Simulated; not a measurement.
MnO:
```
MnO
1.0
    3.15917     0.00000     0.00000
    0.00000     4.41915     0.00000
    0.00000     0.00000     6.22515
Mn O
4 4
Cartesian
  0.00000   2.20957   3.93716
  1.57959   0.00000   2.28798
  0.00000   2.20957   0.82459
  1.57959   0.00000   5.40055
  1.57959   2.20957   5.47565
  0.00000   0.00000   0.74950
  0.00000   0.00000   3.86207
  1.57959   2.20957   2.36308
```
The run is spin-polarised; directions of the spins, atom by atom: ↓ ↓ ↑ ↑ 0 0 0 0.

This is the HSE06-relaxed structure. Tensor components refer to the Cartesian frame of this cell.

Question: All from HSE06 (plane waves, PAW), unless another level is named. Give the smallest direct gap on the standard path.

Answer: 3.38 eV.

Question: And the band gap?

Answer: 2.43 eV (indirect).

Question: Predict the conduction-band minimum.

Answer: at Γ.

Question: What about the valence-band maximum?

Answer: at R (k = 0.500, 0.500, 0.500 in fractions of the reciprocal vectors).

Space group Pmmn. The workflow started from a Materials Project entry (that database holds measured and hypothetical structures alike); the Crystallography Open Database copy checked does not list it. The cell is a slightly distorted form of rocksalt (space group No. 225), the phase usual at ambient conditions. The cell was relaxed with HSE06 under the symmetry of its start, as lowered by the spin order; whether a distortion lowers the energy is not shown. Spin order of the final state: antiferromagnetic, the only order run. It is not the known ground-state order of rocksalt MnO, in which Mn spins on opposite sides of an O atom are antiparallel: here those along the second axis are parallel. Other orbital occupations within this spin state were not tried. The hybrid was solved on a coarse mesh, the path and, where they were found, the r²SCAN edge points; its band edges are the extreme levels among these. Point labels and valley counts follow the cell and symmetry of the run, lower than the named group.

Potentials: the later of the program's two PAW sets.
